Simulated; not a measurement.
Relaxed candidate structures of Y:

A. P6₃/mmc (No. 194), hP2, hcp (Mg type); a = 3.5995 Å, b = 3.5995 Å, c = 5.5872 Å, α = 90.00°, β = 90.00°, γ = 120.00°; Y 2d (0.667, 0.333, 0.250)

B. Im-3m (No. 229), cI2, bcc (W type); a = b = c = 3.9737 Å, α = β = γ = 90.00°; Y 2a (0.000, 0.000, 0.000)

Q: Rank these by energy per atom (lowest first), as PBEsol (plane waves to 420 eV, PAW, scalar-relativistic) gives it.

A: A (reference, the lowest of the structures calculated here), B (+0.13 eV/atom)

Each run could gain symmetry but not lose that of its start, so entries can be saddle points. Both are known phases of yttrium: hcp is stable at room temperature, bcc only at high temperature, below the melting point. Static energies at zero pressure. The runs use different k-meshes, so differences are rounded accordingly. Run without spin polarisation, as fits yttrium, which does not order magnetically.
